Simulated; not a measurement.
## SrVHO2, first-principles data

SrVHO2:
```yaml
crystal:
  lattice:
    - [3.84470, 0.00000, 0.00000]
    - [0.00000, 3.84470, 0.00000]
    - [0.00000, 0.00000, 3.63248]
  atoms:
    - { symbol: Sr, position: [0.50000, 0.50000, 0.50000] }
    - { symbol: V, position: [0.00000, 0.00000, 0.00000] }
    - { symbol: O, position: [0.50000, 0.00000, 0.00000] }
    - { symbol: O, position: [0.00000, 0.50000, 0.00000] }
    - { symbol: H, position: [0.00000, 0.00000, 0.50000] }
```

Space group P4/mmm (No. 123); conventional cell a = 3.8447 Å, b = 3.8447 Å, c = 3.6325 Å, α = 90.00°, β = 90.00°, γ = 90.00°.

Method: the unnamed program at the PBEsol level (PAW). Geometry: relaxed at this level of theory. Other levels are named where they apply.

**Cell and energy**

| Quantity | Value |
|---|---|
| Volume per atom | 10.74 Å³ |
| Density | 5.31 g/cm³ |
| Formation energy from the elements (no fitted shifts) | -2.03 eV/atom |

**Electronic structure**

| Quantity | Value |
|---|---|
| Electronic character | metallic (no gap) |
| Density of states at the Fermi level | 0.40 states/eV per atom (mean over ±0.08 eV) |
| Gap with spin–orbit coupling | none (metallic) |

**Magnetism**

| Item | Result |
|---|---|
| Magnetic order | non-magnetic (starting moments vanished) |

**Mechanics**

| Property | Result |
|---|---|
| Bulk modulus (Birch–Murnaghan fit) | 147 GPa |
| Pressure derivative B′ | 4.4 |
| Elastic constants (relaxed ions, GPa) | C11 = 358, C12 = 128, C13 = 64.4, C33 = 212, C44 = 78.3, C66 = 114 |
| Mechanical stability | stable (all eigenvalues of C positive) |
| Hill bulk and shear moduli | 153 and 96.5 GPa |
| Young's modulus | 239 GPa |
| Poisson's ratio | 0.24 |
| Debye temperature from the elastic constants | 638 K |

**Phonons**

| Item | Value |
|---|---|
| Highest zone-centre frequency | 1370 cm⁻¹ |
| Zone-centre stability | no imaginary mode at Γ |

The start of the workflow was typed in or built on a structure type; neither database checked (COD, Materials Project) lists it. Its standing as an ambient phase is unchecked. The cell was relaxed with PBEsol under the symmetry of its start. The workflow began spin-polarised and lost its moments. No Hubbard U is applied. The compound may be a true metal, but semilocal functionals without U, or a wrong spin order, can also close a gap. As this level gives no gap, shear constants depend on the k-mesh and smearing (Fermi–Dirac, 0.1 eV here). As this level gives no gap, phonon frequencies hold no LO–TO term and depend on the k-mesh and smearing (Fermi–Dirac, 0.1 eV here). On the denser mesh and wider smearing of the elastic run this cell carries a stress of 0.4 GPa. The references are the lowest solids computed at this level, not always the standard phases (solids in place of the gases). Scalar-relativistic: spin–orbit coupling is off unless named, which matters more the heavier the elements.

Potentials: the later of the program's two PAW sets.
